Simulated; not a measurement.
CoPtRh (P3m1), relaxed with PBE (plane waves, PAW): a = 2.7040 Å, b = 2.7040 Å, c = 6.5624 Å, α = 90.00°, β = 90.00°, γ = 120.00°.

```
Quantity                                                                        Value
---------------------------  --------------------------------------------------------
ΔH_f (eV/atom)                                                                   0.00
spin order and moments (μB)  ferromagnetic; net 0.92 per atom; largest site about 2.0
```

Task: The same phase is relaxed and computed with r²SCAN in the same code. What are the cell and these values now?

Result: a = b = 2.6877 Å, c = 6.5411 Å, α = β = 90.00°, γ = 120.00°.

ΔH_f (eV/atom): -0.03
spin order and moments (μB): ferromagnetic; net 1.11 per atom; largest site about 2.2

Spin orders computed, not proven ground states: CoPtRh, P3m1 (Co on 1a, Pt on 1b, Rh on 1c) with PBE ferromagnetic; CoPtRh, P3m1 (Co on 1a, Pt on 1b, Rh on 1c) with r²SCAN ferromagnetic. Typed or built starts, not in the databases checked: CoPtRh, P3m1 (Co on 1a, Pt on 1b, Rh on 1c). All cells were relaxed under the symmetry of their starts (and spin orders); stability against distortions was not tested throughout. Scalar-relativistic: spin–orbit coupling is off unless named, which matters more the heavier the elements.

Potentials: the earlier of the program's two PAW sets.

The program is a plane-wave DFT code.

Formation energies count from the lowest solids of the elements computed at the same level, not from gases.
